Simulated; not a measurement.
MoN (rock salt, Fm-3m) at seven volumes, the unnamed program at the PBE level (PAW), scaled uniformly. One row is withheld.

```tsv
V (Å³/atom)	P (GPa)
9.266	?
9.571	23.32
9.877	10.70
10.182	0.00
10.487	-9.07
10.793	-16.75
11.098	-23.24
```

Fit the shown pressures and predict the withheld one.

P = (3/2)B₀(x^(7/2) − x^(5/2))[1 + (3/4)(B′ − 4)(x − 1)] with x = (V₀/V)^(2/3). Least squares on the six rows gives V₀ = 10.182 Å³/atom, B₀ = 328 GPa, B′ = 4.52. At V = 9.266, x = 1.0649 and P = 38.29 GPa. The run itself gave 38.23 GPa.

The start of the workflow was typed in or built on a structure type; the Crystallography Open Database copy checked does not list it. COD files the formula under space group No. 186, so this cell is another polymorph or a model. Whether it is the stable phase at ambient conditions was not checked. The PBE relaxation kept the symmetry of its start; whether a distortion lowers the energy is not shown. The workflow began spin-polarised and lost its moments.

Potentials: the earlier of the program's two PAW sets.
